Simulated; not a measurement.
An unnamed-code run. Input:

Unnamed-code input:
```yaml
crystal:
  lattice:
    - [3.00568, 0.0, 0.0]
    - [0.0, 3.00568, 0.0]
    - [0.0, 0.0, 3.00568]
  atoms:
    - { symbol: Be, position: [0.0, 0.0, 0.0] }
    - { symbol: Ag, position: [0.5, 0.5, 0.5] }
kpoints:
  mp_grid: { grid: [11, 11, 11] }
hamiltonian:
  xc: r2scan
  pseudopotentials: { kind: paw }
scf:
  occupations: { method: gaussian, width: 0.1 }
relax:
  f_tol: 0.02
  max_steps: 150
  cell: {}
output: { eigenvalues: true }
```

Output (shortened):

```
Relaxation: its limit of steps is 150 (relax.max_steps)
Pseudopotentials: kind: paw
Pseudopotential: Be, paw, valence charge 2
Pseudopotential: Ag, paw, valence charge 19
Functional definition: r2SCAN
Crystal: 2 atoms, lattice volume = 27.154 Å³
Basis set: ecut = 500 eV, 739 PW (Γ), exchange–correlation on 96×96×96 points (64 copies of the dense FFT grid, shifted against one another)
Bands: 15, of which v1, the nominal top of the filled ones, is band 11 counted from 1 (10 counted from 0)
Symmetry: 48 space group operations
Space group: Pm-3m (ITA 221), of the structure as read, at distance tolerance 3.0e-5 Å
k-points: 56 of 1331
PAW frozen core: Be, regenerated for the run's functional
PAW frozen core: Ag, regenerated for the run's functional
Initial wavefunctions: pseudopotential atomic-orbital guess
Eigensolver: davidson
Functional: x = r2scan, c = r2scan; τ floored in thin density (d = 2e-4 eV/Å³)
all-band conjugate gradients solve this SCF's bands
SCF 1 converged in 6 iterations: F = -7696.864619 eV  dr2 = 4.12e-8
relax step   1: F+E_penalty+E_count = -7696.86461944 eV  Δ(F+E_penalty+E_count) = +0.000e0 eV  max|allowed force component| = 0.0 eV/Å  Δτ_max = 0.0000 Å  P = -8.109 GPa  Ω = 27.154 Å³  (6 SCF iters, dr2 threshold 1.00e-7 eV, accepted)
density extrapolation: transplant  |δρ|_rms = 3.363e-2 e/Å³  SAD shift = 1.768e-1 e/Å³
Crystal: 2 atoms, lattice volume = 24.128 Å³
Basis set: ecut = 500 eV, 619 PW (Γ), exchange–correlation on 96×96×96 points (64 copies of the dense FFT grid, shifted against one another)
Initial density: handed on by an earlier stage of this run
Initial wavefunctions: those handed on with the density
SCF 2 converged in 6 iterations: F = -7696.900202 eV  dr2 = 3.38e-8
relax step   2: F+E_penalty+E_count = -7696.90020160 eV  Δ(F+E_penalty+E_count) = -3.558e-2 eV  max|allowed force component| = 0.0 eV/Å  Δτ_max = 0.0000 Å  P = +6.085 GPa  Ω = 24.128 Å³  energy of the carried Pulay correction = +1.442e-3 eV  (6 SCF iters, dr2 …
density extrapolation: transplant  |δρ|_rms = 3.960e-2 e/Å³  SAD shift = 7.467e-2 e/Å³
Crystal: 2 atoms, lattice volume = 25.338 Å³
SCF 3 converged in 7 iterations: F = -7696.918547 eV  dr2 = 5.02e-9
relax step   3: F+E_penalty+E_count = -7696.91854745 eV  Δ(F+E_penalty+E_count) = -1.835e-2 eV  max|allowed force component| = 0.0 eV/Å  Δτ_max = 0.0000 Å  P = -0.762 GPa  Ω = 25.338 Å³  energy of the carried Pulay correction = +8.452e-4 eV  (7 SCF iters, dr2 …
density extrapolation: transplant  |δρ|_rms = 3.699e-2 e/Å³  SAD shift = 8.387e-3 e/Å³
Crystal: 2 atoms, lattice volume = 25.197 Å³
SCF 4 converged in 6 iterations: F = -7696.918977 eV  dr2 = 3.37e-8
relax step   4: F+E_penalty+E_count = -7696.91897694 eV  Δ(F+E_penalty+E_count) = -4.295e-4 eV  max|allowed force component| = 0.0 eV/Å  Δτ_max = 0.0000 Å  P = -0.059 GPa  Ω = 25.197 Å³  energy of the carried Pulay correction = +9.131e-4 eV  (6 SCF iters, dr2 …
density extrapolation: transplant  |δρ|_rms = 3.727e-2 e/Å³  SAD shift = 6.807e-4 e/Å³
Crystal: 2 atoms, lattice volume = 25.186 Å³
SCF 5 converged in 5 iterations: F = -7696.918985 eV  dr2 = 4.38e-9
relax step   5: F+E_penalty+E_count = -7696.91898453 eV  Δ(F+E_penalty+E_count) = -7.595e-6 eV  max|allowed force component| = 0.0 eV/Å  Δτ_max = 0.0000 Å  P = -0.001 GPa  Ω = 25.186 Å³  energy of the carried Pulay correction = +9.186e-4 eV  (5 SCF iters, dr2 …
Crystal: 2 atoms, lattice volume = 25.186 Å³
Initial wavefunctions: pseudopotential atomic-orbital guess (no wavefunctions were taken with the density)
SCF 6 converged in 6 iterations: F = -7696.918242 eV  dr2 = 1.20e-12
relax step   6: F+E_penalty+E_count = -7696.91824223 eV  Δ(F+E_penalty+E_count) = +7.423e-4 eV  max|allowed force component| = 0.0 eV/Å  Δτ_max = 0.0000 Å  P = -0.030 GPa  Ω = 25.186 Å³  stress off target by 2.99e-2 GPa  SCF on the basis re-selected at this …
SCF converged after 6 iterations
Free energy (F): -7696.918242 eV
Harris-Foulkes:  -7696.918242 eV  (|F-HF|=1.82e-12)
Internal energy: -7696.915277 eV  (E = F + TS)
E sigma→0 (E₀):  -7696.916760 eV
Entropy (-TS):   -0.002965 eV (-1.483 meV/atom)
Fermi energy:    14.712753 eV
--- Per-component energies (eV) ---
  E_band       = -301.156361
  E_kinetic    = 545.416137
  E_local      = -2666.883838  (includes V_loc(G=0)·N_el)
  E_nonlocal   = 82.541266
  E_hartree    = 1214.031042
  E_xc         = -197.580031
  E_vxc        = -286.635851  (∫ρ·V_xc dr)
  E_paw        = -3980.516450  (= ΣΔE_a)
  E_vpaw       = -424.132438  (= ΣTr[D̂ρ^β])
  E_aug_tail   = 0.000055  (compensation charges beyond the density's cutoff)
  E_vtau       = 20.476182  (kinetic-family band-sum trace: ∫τ·v_τ [+ j·A + Jᵃ·Aᵃ] dr)
  E_ewald      = -2693.402121
  E_core_change = -0.521338  (= ΣΔE_core)
  E_smearing   = -0.002965  (= −TS)
  E_closure    =  0.000000  (closes the sum)
  Σ components = -7696.918242   (vs F -7696.918242, Δ=0.00e0)
--- Forces (eV/Å), atoms counted from 1 ---
  atom   1  Be     0.00000000     0.00000000     0.00000000
  atom   2  Ag     0.00000000     0.00000000     0.00000000
  max |Σ_I F_I| component: 0.0 eV/Å
--- Stress (GPa, compression-positive) ---
       -0.029854       0.000000       0.000000
        0.000000      -0.029854       0.000000
        0.000000       0.000000      -0.029854
  P = ⅓ Tr σ = -0.0299 GPa (-0.299 kbar)
  The stress holds the Pulay correction. Without it, at fixed plane waves, as pw.x and ABINIT print it: P = -0.1032 GPa
  The stress includes an estimate of the error left by incomplete SCF convergence (largest component 0.0001 GPa).
--- Band table (eV; the first three rows and the last of 56) ---
  k-point 0: bands = ["-80.8894", "-43.4333", "-43.4333", "-43.4333", "4.6672", "7.8374", "7.8374", "10.0011", "10.0011", "10.0011", "19.7914", "19.7914", "19.7914", "27.2761", "27.2761"]
  k-point 1: bands = ["-80.8890", "-43.4396", "-43.4328", "-43.4328", "4.8196", "7.8617", "7.9066", "9.9128", "9.9128", "10.0081", "18.9951", "20.0303", "20.0303", "27.1818", "27.9360"]
  k-point 2: bands = ["-80.8880", "-43.4563", "-43.4314", "-43.4314", "5.2559", "7.9280", "8.1075", "9.6877", "9.6877", "10.0271", "17.2939", "20.7044", "20.7044", "26.9221", "28.6156"]
  k-point 55: bands = ["-80.8749", "-43.4949", "-43.4948", "-43.4948", "7.3705", "7.4149", "7.4149", "10.6812", "10.6812", "17.3811", "18.6367", "18.6367", "19.0606", "20.5014", "20.5014"]
  band table: 15 of 15 bands, residual norms ≤ 1.0e-3 eV
--- Relaxed structure (5 steps of the walk, 5 accepted, 1 SCFs on fresh bases) ---
  F+E_penalty+E_count = -7696.91824223 eV   max|allowed force component| = 0.0 eV/Å   (the final SCF, on the basis selected at the relaxed cell)
to start a new deck from the relaxed geometry:
  cell:  # Å, volume = 25.1860 Å³
    - [2.931252894149016, 0.0, 0.0]
    - [0.0, 2.931252894149016, 0.0]
    - [0.0, 0.0, 2.931252894149016]
  atoms:
    - { symbol: Be, position: [2.4282124183851093e-48, 0.0, 0.0] }
    - { symbol: Ag, position: [0.5, 0.5, 0.5] }
```

Cost: around 20 core-seconds (rough) on shared cores.

The start of the workflow was typed in or built on a structure type; neither database checked (COD, Materials Project) lists it. Its standing as an ambient phase is unchecked. The r²SCAN relaxation kept the symmetry of its start; whether a distortion lowers the energy is not shown. No spin polarisation was allowed. Its formation energy is positive at this level, so the cell may be metastable or incomplete. Scalar-relativistic: spin–orbit coupling is off unless named, which matters more the heavier the elements.

Potentials: the later of the program's two PAW sets.

The unnamed code is a plane-wave DFT program.
